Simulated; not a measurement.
According to the unnamed program at the PBEsol level (PAW), CoIrN2 in the trigonal phase (R-3m; Co on 3b, Ir on 3a, N on 6c) relaxes to a = 2.696 Å, c = 18.177 Å. Co has 6 nearest neighbours from 1.91 Å (octahedral); Ir has 2 nearest neighbours from 1.93 Å (linear). Against the elements it lies at 0.24 eV/atom, with no fitted shifts.

Electronic character: metallic (no gap). The magnetic state found is ferromagnetic. The net moment is 0.09 μB per atom.

The start of the workflow was typed in or built on a structure type; neither database checked (COD, Materials Project) lists it. Its standing as an ambient phase is unchecked. Symmetry was held in the PBEsol relaxation; whether a distortion lowers the energy is not shown. The final state is ferromagnetic, the only order run, not a proven ground state. Its formation energy is positive at this level, so this hypothetical compound is unstable against its elements and at best metastable. No Hubbard U is applied. The references are the lowest solids computed at this level, not always the standard phases (solids in place of the gases). Spin–orbit coupling is left out wherever it is not named.

Potentials: the earlier of the program's two PAW sets. The files were generated under PBE; for other functionals the program regenerates the frozen cores, and for LDA and PBEsol the local potential too.
